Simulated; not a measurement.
Input file for the program:

Input:
```yaml
crystal:
  lattice:
    - [0.0, 3.3643592398, 3.367838833]
    - [2.3714417621, 0.0, 3.367838833]
    - [2.3714417621, 3.3643592398, 0.0]
  atoms:
    - { symbol: Ba, position: [0.0, 0.0, 0.0] }
kpoints:
  mp_grid: { grid: [12, 12, 12] }
basis: { xc_grid: 2 }
hamiltonian:
  xc: lda
  pseudopotentials: { kind: paw }
scf:
  occupations: { method: gaussian, width: 0.1 }
relax:
  f_tol: 0.01
  max_steps: 60
  cell: { stress_tol: 0.004 }
output: { eigenvalues: true }
```

Output (shortened):

```
Pseudopotential: Ba, paw, valence charge 10
Functional definition: SPW92
Crystal: 1 atoms, lattice volume = 53.740 Å³
Basis set: ecut = 420 eV, 1055 PW (Γ), exchange–correlation on 64×60×60 points (8 copies of the dense FFT grid, shifted against one another)
Bands: 9, of which v1, the nominal top of the filled ones, is band 5 counted from 1 (4 counted from 0)
Symmetry: 8 space group operations
Space group: Fmmm (ITA 69), of the structure as read, at distance tolerance 3.8e-5 Å
k-points: 280 of 1728
SCF iter   1: F=—  HF=-5779.585841 eV  |F-HF|=—  |Δ(HF+E_count)|=         —  Δρ=3.44e-3  dr2=3.34e-3  ethr=1.77e-3  ⟨swp⟩=7.7  Hψ=25126  notcnv=0
preconditioner: auto → Kerker (q_TF=auto, 2.061 Å⁻¹)
SCF iter   2: F=—  HF=-5779.585329 eV  |F-HF|=—  |Δ(HF+E_count)|=   5.12e-4  Δρ=1.90e-3  dr2=1.12e-3  ethr=3.34e-5  ⟨swp⟩=2.1  Hψ=5661  notcnv=0
SCF iter   3: F=—  HF=-5779.585213 eV  |F-HF|=—  |Δ(HF+E_count)|=   1.16e-4  Δρ=2.81e-4  dr2=4.36e-5  ethr=1.12e-5  ⟨swp⟩=1.9  Hψ=3720  notcnv=0
SCF iter   4: F=—  HF=-5779.585220 eV  |F-HF|=—  |Δ(HF+E_count)|=   7.69e-6  Δρ=5.44e-5  dr2=1.73e-6  ethr=4.36e-7  ⟨swp⟩=1.2  Hψ=2621  notcnv=0
iter 5 did not close the SCF: its close was put off for the readings that it lacked (scf_convergence_deferred on its scf_iter line)
SCF iter   5: F=-5779.585221 eV  HF=-5779.585221 eV  |F-HF|=3.37e-9  |Δ(HF+E_count)|=   5.67e-7  Δρ=7.04e-6  dr2=2.15e-8  ethr=1.73e-8  ⟨swp⟩=2.2  Hψ=3694  notcnv=0
SCF iter   6: F=-5779.585221 eV  HF=-5779.585221 eV  |F-HF|=8.42e-10  |Δ(HF+E_count)|=  5.24e-10  Δρ=1.37e-6  dr2=1.64e-9  ethr=2.15e-10  ⟨swp⟩=3.0  Hψ=9649  notcnv=0
SCF 1 converged in 6 iterations: F = -5779.585221 eV  dr2 = 1.64e-9
relax step   1: F+E_penalty+E_count = -5779.58522089 eV  Δ(F+E_penalty+E_count) = +0.000e0 eV  max|allowed force component| = 0.000e0 eV/Å  Δτ_max = 0.0000 Å  P = -0.021 GPa  Ω = 53.740 Å³  (6 SCF iters, dr2 threshold 1.00e-7 eV, accepted)
Crystal: 1 atoms, lattice volume = 53.710 Å³
iter 1 solved again at ethr=9.38e-10 eV; its pass at ethr=3.10e-3 eV (dr2=9.38e-8 eV) is discarded
SCF iter   1: F=—  HF=-5779.585227 eV  |F-HF|=—  |Δ(HF+E_count)|=         —  Δρ=1.06e-5  dr2=7.23e-8  ethr=9.38e-10  ⟨swp⟩=3.1  Hψ=27694  notcnv=0
preconditioner: auto → Kerker (q_TF=auto, 2.062 Å⁻¹)
SCF iter   2: F=—  HF=-5779.585227 eV  |F-HF|=—  |Δ(HF+E_count)|=   1.33e-8  Δρ=6.12e-6  dr2=2.60e-8  ethr=7.23e-10  ⟨swp⟩=1.0  Hψ=2520  notcnv=0
SCF iter   3: F=-5779.585227 eV  HF=-5779.585227 eV  |F-HF|=1.09e-11  |Δ(HF+E_count)|=   6.88e-9  Δρ=7.57e-7  dr2=2.78e-10  ethr=4.18e-11  ⟨swp⟩=3.4  Hψ=10295  notcnv=0
SCF 2 converged in 3 iterations: F = -5779.585227 eV  dr2 = 2.78e-10
relax step   2: F+E_penalty+E_count = -5779.58522726 eV  Δ(F+E_penalty+E_count) = -6.370e-6 eV  max|allowed force component| = 0.000e0 eV/Å  Δτ_max = 0.0000 Å  P = -0.015 GPa  Ω = 53.710 Å³  energy of the carried Pulay correction = +2.791e-7 eV  (3 SCF iters, …
Crystal: 1 atoms, lattice volume = 53.617 Å³
iter 1 solved again at ethr=1.54e-8 eV; its pass at ethr=3.10e-3 eV (dr2=1.54e-6 eV) is discarded
SCF iter   1: F=—  HF=-5779.585238 eV  |F-HF|=—  |Δ(HF+E_count)|=         —  Δρ=3.51e-5  dr2=8.68e-7  ethr=1.54e-8  ⟨swp⟩=3.2  Hψ=27677  notcnv=0
preconditioner: auto → Kerker (q_TF=auto, 2.062 Å⁻¹)
SCF iter   2: F=—  HF=-5779.585238 eV  |F-HF|=—  |Δ(HF+E_count)|=   1.65e-7  Δρ=2.06e-5  dr2=3.23e-7  ethr=8.68e-9  ⟨swp⟩=1.0  Hψ=2520  notcnv=0
SCF iter   3: F=—  HF=-5779.585238 eV  |F-HF|=—  |Δ(HF+E_count)|=   8.88e-8  Δρ=2.97e-6  dr2=4.80e-9  ethr=3.23e-9  ⟨swp⟩=2.6  Hψ=3782  notcnv=0
SCF iter   4: F=-5779.585238 eV  HF=-5779.585238 eV  |F-HF|=4.27e-11  |Δ(HF+E_count)|=  2.27e-10  Δρ=5.81e-7  dr2=3.39e-10  ethr=2.31e-11  ⟨swp⟩=5.0  Hψ=9358  notcnv=0
SCF 3 converged in 4 iterations: F = -5779.585238 eV  dr2 = 3.39e-10
relax step   3: F+E_penalty+E_count = -5779.58523757 eV  Δ(F+E_penalty+E_count) = -1.031e-5 eV  max|allowed force component| = 0.000e0 eV/Å  Δτ_max = 0.0000 Å  P = +0.003 GPa  Ω = 53.617 Å³  energy of the carried Pulay correction = +1.138e-6 eV  (4 SCF iters, …
Crystal: 1 atoms, lattice volume = 53.631 Å³
iter 1 solved again at ethr=1.07e-8 eV; its pass at ethr=3.10e-3 eV (dr2=1.07e-6 eV) is discarded
SCF iter   1: F=—  HF=-5779.585240 eV  |F-HF|=—  |Δ(HF+E_count)|=         —  Δρ=1.51e-5  dr2=1.03e-7  ethr=1.07e-8  ⟨swp⟩=3.5  Hψ=27616  notcnv=0
preconditioner: auto → Kerker (q_TF=auto, 2.062 Å⁻¹)
SCF iter   2: F=—  HF=-5779.585240 eV  |F-HF|=—  |Δ(HF+E_count)|=   1.22e-8  Δρ=9.32e-6  dr2=4.43e-8  ethr=1.03e-9  ⟨swp⟩=1.0  Hψ=2522  notcnv=0
SCF iter   3: F=—  HF=-5779.585240 eV  |F-HF|=—  |Δ(HF+E_count)|=   1.23e-8  Δρ=1.29e-6  dr2=1.01e-9  ethr=4.43e-10  ⟨swp⟩=1.9  Hψ=3092  notcnv=0
SCF iter   4: F=-5779.585240 eV  HF=-5779.585240 eV  |F-HF|=6.37e-12  |Δ(HF+E_count)|=  1.51e-10  Δρ=1.94e-7  dr2=3.71e-11  ethr=3.00e-12  ⟨swp⟩=5.0  Hψ=8624  notcnv=0
SCF 4 converged in 4 iterations: F = -5779.585240 eV  dr2 = 3.71e-11
relax step   4: F+E_penalty+E_count = -5779.58524006 eV  Δ(F+E_penalty+E_count) = -2.486e-6 eV  max|allowed force component| = 0.000e0 eV/Å  Δτ_max = 0.0000 Å  P = +0.000 GPa  Ω = 53.631 Å³  energy of the carried Pulay correction = +1.012e-6 eV  (4 SCF iters, …
Crystal: 1 atoms, lattice volume = 53.632 Å³
iter 1 solved again at ethr=1.89e-9 eV; its pass at ethr=3.10e-3 eV (dr2=1.89e-7 eV) is discarded
SCF iter   1: F=—  HF=-5779.585240 eV  |F-HF|=—  |Δ(HF+E_count)|=         —  Δρ=5.88e-6  dr2=1.47e-8  ethr=1.89e-9  ⟨swp⟩=3.6  Hψ=27686  notcnv=0
preconditioner: auto → Kerker (q_TF=auto, 2.062 Å⁻¹)
SCF iter   2: F=—  HF=-5779.585240 eV  |F-HF|=—  |Δ(HF+E_count)|=   2.53e-9  Δρ=3.65e-6  dr2=6.51e-9  ethr=1.47e-10  ⟨swp⟩=1.0  Hψ=2522  notcnv=0
SCF iter   3: F=—  HF=-5779.585240 eV  |F-HF|=—  |Δ(HF+E_count)|=   2.32e-9  Δρ=5.02e-7  dr2=1.45e-10  ethr=6.51e-11  ⟨swp⟩=1.2  Hψ=2607  notcnv=0
SCF iter   4: F=—  HF=-5779.585240 eV  |F-HF|=—  |Δ(HF+E_count)|=  1.09e-11  Δρ=6.97e-8  dr2=4.57e-12  ethr=1.45e-12  ⟨swp⟩=2.3  Hψ=3895  notcnv=0
SCF iter   5: F=—  HF=-5779.585240 eV  |F-HF|=—  |Δ(HF+E_count)|=  6.37e-12  Δρ=2.29e-8  dr2=5.33e-13  ethr=4.57e-14 (applied; sched 1.00e-12)  ⟨swp⟩=1.0  Hψ=2538  notcnv=0
SCF iter   6: F=-5779.585240 eV  HF=-5779.585240 eV  |F-HF|=1.82e-12  |Δ(HF+E_count)|=  4.55e-12  Δρ=2.68e-9  dr2=3.19e-15  ethr=1.00e-12  ⟨swp⟩=4.5  Hψ=8077  notcnv=0
SCF 5 converged in 6 iterations: F = -5779.585240 eV  dr2 = 3.19e-15
relax step   5: F+E_penalty+E_count = -5779.58524028 eV  Δ(F+E_penalty+E_count) = -2.160e-7 eV  max|allowed force component| = 0.000e0 eV/Å  Δτ_max = 0.0000 Å  P = +0.000 GPa  Ω = 53.632 Å³  energy of the carried Pulay correction = +9.983e-7 eV  (6 SCF iters, accepted)
Crystal: 1 atoms, lattice volume = 53.632 Å³
iter 1 solved again at ethr=9.49e-8 eV; its pass at ethr=3.10e-3 eV (dr2=9.49e-6 eV) is discarded
SCF iter   1: F=—  HF=-5779.585239 eV  |F-HF|=—  |Δ(HF+E_count)|=         —  Δρ=5.70e-7  dr2=1.88e-11  ethr=9.49e-8  ⟨swp⟩=3.3  Hψ=32874  notcnv=0
preconditioner: auto → Kerker (q_TF=auto, 2.062 Å⁻¹)
SCF iter   2: F=—  HF=-5779.585239 eV  |F-HF|=—  |Δ(HF+E_count)|=   4.09e-8  Δρ=2.82e-7  dr2=4.53e-12  ethr=1.88e-13 (applied; sched 1.00e-12)  ⟨swp⟩=4.0  Hψ=6418  notcnv=0
SCF iter   3: F=—  HF=-5779.585239 eV  |F-HF|=—  |Δ(HF+E_count)|=  4.55e-12  Δρ=4.40e-8  dr2=1.17e-13  ethr=4.53e-14 (applied; sched 1.00e-12)  ⟨swp⟩=1.0  Hψ=2524  notcnv=0
SCF iter   4: F=-5779.585239 eV  HF=-5779.585239 eV  |F-HF|=9.09e-13  |Δ(HF+E_count)|=  9.09e-13  Δρ=7.03e-9  dr2=1.12e-14  ethr=1.00e-12  ⟨swp⟩=5.5  Hψ=12329  notcnv=0
SCF 6 converged in 4 iterations: F = -5779.585239 eV  dr2 = 1.12e-14
relax step   6: F+E_penalty+E_count = -5779.58523926 eV  Δ(F+E_penalty+E_count) = +1.014e-6 eV  max|allowed force component| = 0.000e0 eV/Å  Δτ_max = 0.0000 Å  P = +0.000 GPa  Ω = 53.632 Å³  stress off target by 1.28e-4 GPa  SCF on the basis re-selected at …
basis re-selected at this cell: Δ(F+E_penalty+E_count) = +1.014e-6 eV, ΔP =  0.000 GPa vs the last step
SCF converged after 4 iterations
Stability not checked: this state was not tested for a lower state beside it, because too few of the mixer's solves of this state at the end of the SCF gave a …
Free energy (F): -5779.585239 eV
Harris-Foulkes:  -5779.585239 eV  (|F-HF|=9.09e-13)
Internal energy: -5779.579519 eV  (E = F + TS)
E sigma→0 (E₀):  -5779.582379 eV
Entropy (-TS):   -0.005720 eV (-5.720 meV/atom)
Fermi energy:    6.883126 eV
--- Per-component energies (eV) ---
  E_band       = -72.237135
  E_kinetic    = 167.640663
  E_local      = -338.732303  (includes V_loc(G=0)·N_el)
  E_nonlocal   = 60.445269
  E_hartree    = 105.750737
  E_xc         = -165.711246
  E_vxc        = -134.366286  (∫ρ·V_xc dr)
  E_paw        = -5057.796919  (= ΣΔE_a)
  E_vpaw       = -38.725949  (= ΣTr[D̂ρ^β])
  E_aug_tail   = -0.000002  (compensation charges beyond the density's cutoff)
  E_ewald      = -551.458233
  E_core_change = 0.282516  (= ΣΔE_core)
  E_smearing   = -0.005720  (= −TS)
  E_closure    = 0.000000  (closes the sum)
  Σ components = -5779.585239   (vs F -5779.585239, Δ=0.00e0)
  [band-id]    e_kinetic+e_local+e_nonlocal+2·e_hartree+e_vxc+e_vpaw+e_augmentation_tail = -72.237134   (vs E_band -72.237135, Δ=8.38e-7)
--- Forces (eV/Å), atoms counted from 1 ---
  atom   1  Ba     0.00000000     0.00000000     0.00000000
  max |Σ_I F_I| component: 0.0 eV/Å
--- Stress (GPa, compression-positive) ---
        0.000120       0.000000       0.000000
        0.000000       0.000128       0.000000
        0.000000       0.000000      -0.000115
  P = ⅓ Tr σ = 0.0000 GPa (0.000 kbar)
--- Band table (eV; the first three rows and the last of 280) ---
  k-point 0: bands = ["-21.7762", "-6.5331", "-6.5331", "-6.5331", "4.0746", "8.8375", "8.8376", "8.8377", "10.5327"]
  k-point 1: bands = ["-21.7705", "-6.5905", "-6.5500", "-6.5337", "4.2343", "8.6998", "8.7596", "8.9881", "10.2507"]
  k-point 2: bands = ["-21.7548", "-6.7422", "-6.5957", "-6.5352", "4.6705", "8.3832", "8.4606", "9.4292", "10.0535"]
  k-point 279: bands = ["-21.6895", "-7.3033", "-6.7753", "-6.5417", "5.8672", "7.5048", "8.7314", "10.5402", "11.2191"]
--- Relaxed structure (5 steps of the walk, 5 accepted, 1 SCFs on fresh bases) ---
  F+E_penalty+E_count = -5779.58523926 eV   max|allowed force component| = 0.000e0 eV/Å   (the final SCF, on the basis selected at the relaxed cell)
  cell:  # Å, volume = 53.6324 Å³
    - [0.0, 3.3597318336951827, 3.3597652463730108]
    - [2.3756570466381173, 0.0, 3.3597652463730108]
    - [2.3756570466381173, 3.3597318336951827, 0.0]
  atoms:
    - { symbol: Ba, position: [0.0, 0.0, 0.0] }
```

Cost: very roughly 60 core-seconds on shared cores.

The starting cell is a slightly distorted bcc lattice, of space group Fmmm. That symmetry was held in the LDA relaxation, which ended at bcc (W type, Im-3m) within a small tolerance. Spin–orbit coupling is left out wherever it is not named.

Potentials: the later of the program's two PAW sets.

The program is a plane-wave DFT code.
